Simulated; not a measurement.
An unnamed-code run. Input:

Unnamed-code input:
```yaml
crystal:
  lattice:
    - [6.8525912387, 0.0, 0.0]
    - [0.0, 6.8525912387, 0.0]
    - [0.0, 0.0, 6.8525912387]
  atoms:
    - { symbol: Al, position: [0.566790575, 0.433209425, 0.933209425] }
    - { symbol: Al, position: [0.816790575, 0.316790575, 0.183209425] }
    - { symbol: Al, position: [0.933209425, 0.566790575, 0.433209425] }
    - { symbol: Al, position: [0.683209425, 0.683209425, 0.683209425] }
    - { symbol: Al, position: [0.066790575, 0.066790575, 0.066790575] }
    - { symbol: Al, position: [0.316790575, 0.183209425, 0.816790575] }
    - { symbol: Al, position: [0.433209425, 0.933209425, 0.566790575] }
    - { symbol: Al, position: [0.183209425, 0.816790575, 0.316790575] }
    - { symbol: Mo, position: [0.625, 0.298502629, 0.548502629] }
    - { symbol: Mo, position: [0.951497371, 0.375, 0.798502629] }
    - { symbol: Mo, position: [0.875, 0.701497371, 0.048502629] }
    - { symbol: Mo, position: [0.548502629, 0.625, 0.298502629] }
    - { symbol: Mo, position: [0.125, 0.201497371, 0.451497371] }
    - { symbol: Mo, position: [0.451497371, 0.125, 0.201497371] }
    - { symbol: Mo, position: [0.375, 0.798502629, 0.951497371] }
    - { symbol: Mo, position: [0.048502629, 0.875, 0.701497371] }
    - { symbol: Mo, position: [0.798502629, 0.951497371, 0.375] }
    - { symbol: Mo, position: [0.298502629, 0.548502629, 0.625] }
    - { symbol: Mo, position: [0.201497371, 0.451497371, 0.125] }
    - { symbol: Mo, position: [0.701497371, 0.048502629, 0.875] }
    - { symbol: C, position: [0.875, 0.125, 0.625] }
    - { symbol: C, position: [0.125, 0.625, 0.875] }
    - { symbol: C, position: [0.625, 0.875, 0.125] }
    - { symbol: C, position: [0.375, 0.375, 0.375] }
kpoints:
  mp_grid: { grid: [6, 6, 6] }
hamiltonian:
  xc: r2scan
  pseudopotentials: { kind: paw }
scf:
  occupations: { method: gaussian, width: 0.05 }
relax:
  f_tol: 0.002
  max_steps: 60
  cell: { stress_tol: 0.015 }
output: { eigenvalues: true }
```

Output (shortened):

```
Relaxation: its limit of steps is 60 (relax.max_steps)
Pseudopotentials: kind: paw
Pseudopotential: Al, paw, valence charge 3
Pseudopotential: Mo, paw, valence charge 14
Pseudopotential: C, paw, valence charge 4
Functional definition: r2SCAN
Crystal: 24 atoms, lattice volume = 321.784 Å³
Basis set: ecut = 500 eV, 8217 PW (Γ), exchange–correlation on 200×200×200 points (64 copies of the dense FFT grid, shifted against one another)
Bands: 128, of which v1, the nominal top of the filled ones, is band 104 counted from 1 (103 counted from 0)
Symmetry: 24 space group operations
Space group: P4132 (ITA 213), of the structure as read, at distance tolerance 6.9e-5 Å
k-points: 20 of 216
PAW frozen core: Al, regenerated for the run's functional
PAW frozen core: Mo, regenerated for the run's functional
PAW frozen core: C, regenerated for the run's functional
Initial wavefunctions: pseudopotential atomic-orbital guess
Eigensolver: davidson
Functional: x = r2scan, c = r2scan; τ floored in thin density (d = 2e-4 eV/Å³)
all-band conjugate gradients solve this SCF's bands
SCF 1 converged in 7 iterations: F = -64946.041344 eV  dr2 = 5.63e-8
relax step   1: F+E_penalty+E_count = -64946.04134388 eV  Δ(F+E_penalty+E_count) = +0.000e0 eV  max|allowed force component| = 6.511e-3 eV/Å  Δτ_max = 0.0000 Å  P = -0.032 GPa  Ω = 321.784 Å³  (7 SCF iters, dr2 threshold 1.00e-7 eV, accepted)
density extrapolation: transplant  |δρ|_rms = 5.767e-2 e/Å³  SAD shift = 1.834e-3 e/Å³
Crystal: 24 atoms, lattice volume = 321.739 Å³
Initial density: handed on by an earlier stage of this run
Initial wavefunctions: those handed on with the density
SCF 2 converged in 7 iterations: F = -64946.041379 eV  dr2 = 6.86e-10
relax step   2: F+E_penalty+E_count = -64946.04137885 eV  Δ(F+E_penalty+E_count) = -3.497e-5 eV  max|allowed force component| = 4.479e-3 eV/Å  Δτ_max = 0.0009 Å  P = +0.011 GPa  Ω = 321.739 Å³  energy of the carried Pulay correction = +1.537e-5 eV  (7 SCF …
density extrapolation: transplant  |δρ|_rms = 5.767e-2 e/Å³  SAD shift = 7.456e-4 e/Å³
Crystal: 24 atoms, lattice volume = 321.748 Å³
SCF 3 converged in 7 iterations: F = -64946.041392 eV  dr2 = 1.22e-10
relax step   3: F+E_penalty+E_count = -64946.04139150 eV  Δ(F+E_penalty+E_count) = -1.265e-5 eV  max|allowed force component| = 4.125e-5 eV/Å  Δτ_max = 0.0004 Å  P = +0.001 GPa  Ω = 321.748 Å³  energy of the carried Pulay correction = +1.259e-5 eV  (7 SCF …
Crystal: 24 atoms, lattice volume = 321.748 Å³
Initial wavefunctions: pseudopotential atomic-orbital guess (no wavefunctions were taken with the density)
SCF 4 converged in 4 iterations: F = -64946.041392 eV  dr2 = 8.91e-12
relax step   4: F+E_penalty+E_count = -64946.04139150 eV  Δ(F+E_penalty+E_count) = +7.276e-12 eV  max|allowed force component| = 4.097e-5 eV/Å  Δτ_max = 0.0000 Å  P = +0.001 GPa  Ω = 321.748 Å³  stress off target by 9.50e-4 GPa  SCF on the basis re-selected …
SCF converged after 4 iterations
Stability not checked: this state was not tested for a lower state beside it, because too few of the mixer's solves of this state at the end of the SCF gave a …
Free energy (F): -64946.041392 eV
Harris-Foulkes:  -64946.041392 eV  (|F-HF|=1.46e-11)
Internal energy: -64946.027265 eV  (E = F + TS)
E sigma→0 (E₀):  -64946.034328 eV
Entropy (-TS):   -0.014126 eV (-0.589 meV/atom)
Fermi energy:    16.650953 eV
--- Per-component energies (eV) ---
  E_band       = -1185.006737
  E_kinetic    = 5844.582816
  E_local      = -14177.745880  (includes V_loc(G=0)·N_el)
  E_nonlocal   = 1889.849079
  E_hartree    = 5208.832797
  E_xc         = -2636.436800
  E_vxc        = -3601.382100  (∫ρ·V_xc dr)
  E_paw        = -42794.660443  (= ΣΔE_a)
  E_vpaw       = -1785.964619  (= ΣTr[D̂ρ^β])
  E_aug_tail   = 0.000063  (compensation charges beyond the density's cutoff)
  E_vtau       = 227.988137  (kinetic-family band-sum trace: ∫τ·v_τ [+ j·A + Jᵃ·Aᵃ] dr)
  E_ewald      = -18277.214495
  E_core_change = -3.234403  (= ΣΔE_core)
  E_smearing   = -0.014126  (= −TS)
  E_closure    = 0.000000  (closes the sum)
  Σ components = -64946.041392   (vs F -64946.041392, Δ=0.00e0)
--- Forces (eV/Å), atoms counted from 1 ---
  atom   1  Al     0.00004097    -0.00004097    -0.00004097
  atom   2  Al     0.00004097     0.00004097    -0.00004097
  atom   3  Al    -0.00004097     0.00004097    -0.00004097
  atom   4  Al    -0.00004097    -0.00004097    -0.00004097
  atom   5  Al     0.00004097     0.00004097     0.00004097
  atom   6  Al     0.00004097    -0.00004097     0.00004097
  atom   7  Al    -0.00004097    -0.00004097     0.00004097
  atom   8  Al    -0.00004097     0.00004097     0.00004097
  atom   9  Mo     0.00000000    -0.00002827    -0.00002827
  atom  10  Mo     0.00002827     0.00000000    -0.00002827
  atom  11  Mo     0.00000000     0.00002827    -0.00002827
  atom  12  Mo    -0.00002827     0.00000000    -0.00002827
  atom  13  Mo     0.00000000     0.00002827     0.00002827
  atom  14  Mo     0.00002827     0.00000000     0.00002827
  atom  15  Mo     0.00000000    -0.00002827     0.00002827
  atom  16  Mo    -0.00002827     0.00000000     0.00002827
  atom  17  Mo    -0.00002827     0.00002827     0.00000000
  atom  18  Mo    -0.00002827    -0.00002827     0.00000000
  atom  19  Mo     0.00002827     0.00002827     0.00000000
  atom  20  Mo     0.00002827    -0.00002827     0.00000000
  atom  21  C      0.00000000     0.00000000     0.00000000
  atom  22  C      0.00000000     0.00000000     0.00000000
  atom  23  C      0.00000000     0.00000000     0.00000000
  atom  24  C      0.00000000     0.00000000     0.00000000
  max |Σ_I F_I| component: 3.28e-17 eV/Å
--- Stress (GPa, compression-positive) ---
        0.000950       0.000000       0.000000
        0.000000       0.000950       0.000000
        0.000000       0.000000       0.000950
  P = ⅓ Tr σ = 0.0009 GPa (0.009 kbar)
  The stress holds the Pulay correction. Without it, at fixed plane waves, as pw.x and ABINIT print it: P = -0.0543 GPa
  The stress includes an estimate of the error left by incomplete SCF convergence (largest component 0.0000 GPa).
--- Band table (eV; the first three rows and the last of 20) ---
  k-point 0: bands = ["-46.5903", "-46.5027", "-46.5027", "-46.5027", "-46.4986", "-46.4986", "-46.4986", "-46.4478", "-46.4478", "-46.4478", "-46.4344", "-46.4344", "-20.3814", "-20.3814", "-20.3814", "-20.3459", "-20.2171", "-20.2171", "-20.2171", …
  k-point 1: bands = ["-46.5868", "-46.5208", "-46.5062", "-46.5036", "-46.4969", "-46.4945", "-46.4824", "-46.4536", "-46.4517", "-46.4413", "-46.4343", "-46.4341", "-20.4275", "-20.4270", "-20.3390", "-20.2875", "-20.2208", "-20.2106", "-20.1925", …
  k-point 2: bands = ["-46.5769", "-46.5421", "-46.5082", "-46.5057", "-46.4922", "-46.4858", "-46.4765", "-46.4606", "-46.4514", "-46.4366", "-46.4366", "-46.4336", "-20.4654", "-20.4637", "-20.3001", "-20.2348", "-20.2166", "-20.1838", "-20.1522", …
  k-point 19: bands = ["-46.5363", "-46.5363", "-46.5363", "-46.5363", "-46.4835", "-46.4835", "-46.4835", "-46.4835", "-46.4318", "-46.4318", "-46.4318", "-46.4318", "-20.4119", "-20.4119", "-20.4119", "-20.4119", "-20.0704", "-20.0704", "-20.0704", …
  band table: 128 of 128 bands, residual norms ≤ 1.0e-3 eV
--- Relaxed structure (3 steps of the walk, 3 accepted, 1 SCFs on fresh bases) ---
  F+E_penalty+E_count = -64946.04139150 eV   max|allowed force component| = 4.097e-5 eV/Å   (the final SCF, on the basis selected at the relaxed cell)
to start a new deck from the relaxed geometry:
  cell:  # Å, volume = 321.7475 Å³
    - [6.852332078729522, 0.0, 0.0]
    - [0.0, 6.852332078729522, 0.0]
    - [0.0, 0.0, 6.852332078729522]
  atoms:
    - { symbol: Al, position: [0.5667882636893482, 0.4332117363106518, 0.9332117363106518] }
    - { symbol: Al, position: [0.8167882636893481, 0.31678826368934826, 0.18321173631065182] }
    - { symbol: Al, position: [0.9332117363106518, 0.5667882636893482, 0.4332117363106518] }
    - { symbol: Al, position: [0.6832117363106518, 0.6832117363106518, 0.6832117363106518] }
    - { symbol: Al, position: [0.0667882636893482, 0.0667882636893482, 0.0667882636893482] }
    - { symbol: Al, position: [0.31678826368934826, 0.18321173631065182, 0.8167882636893481] }
    - { symbol: Al, position: [0.4332117363106518, 0.9332117363106518, 0.5667882636893482] }
    - { symbol: Al, position: [0.18321173631065182, 0.8167882636893481, 0.31678826368934826] }
    - { symbol: Mo, position: [0.625, 0.2984450190987332, 0.5484450190987332] }
    - { symbol: Mo, position: [0.9515549809012669, 0.375, 0.7984450190987332] }
    - { symbol: Mo, position: [0.875, 0.7015549809012669, 0.0484450190987332] }
    - { symbol: Mo, position: [0.5484450190987332, 0.625, 0.2984450190987332] }
    - { symbol: Mo, position: [0.125, 0.2015549809012668, 0.4515549809012668] }
    - { symbol: Mo, position: [0.4515549809012668, 0.125, 0.2015549809012668] }
    - { symbol: Mo, position: [0.375, 0.7984450190987332, 0.9515549809012669] }
    - { symbol: Mo, position: [0.0484450190987332, 0.875, 0.7015549809012669] }
    - { symbol: Mo, position: [0.7984450190987332, 0.9515549809012669, 0.375] }
    - { symbol: Mo, position: [0.2984450190987332, 0.5484450190987332, 0.625] }
    - { symbol: Mo, position: [0.2015549809012668, 0.4515549809012668, 0.125] }
    - { symbol: Mo, position: [0.7015549809012669, 0.0484450190987332, 0.875] }
    - { symbol: C, position: [0.875, 0.125, 0.625] }
    - { symbol: C, position: [0.125, 0.625, 0.875] }
    - { symbol: C, position: [0.625, 0.875, 0.125] }
    - { symbol: C, position: [0.375, 0.375, 0.375] }
```

Cost: roughly 7 core-minutes on shared cores.

Space group P4_132. The workflow started from a Materials Project entry (that database holds measured and hypothetical structures alike); the Crystallography Open Database copy checked does not list it. Its standing as an ambient phase is unchecked. The r²SCAN relaxation kept the symmetry of its start; its stability against distortions is not shown here. The run is not spin-polarised. Spin–orbit coupling is left out wherever it is not named.

Potentials: the later of the program's two PAW sets.

The unnamed code is a plane-wave DFT program.
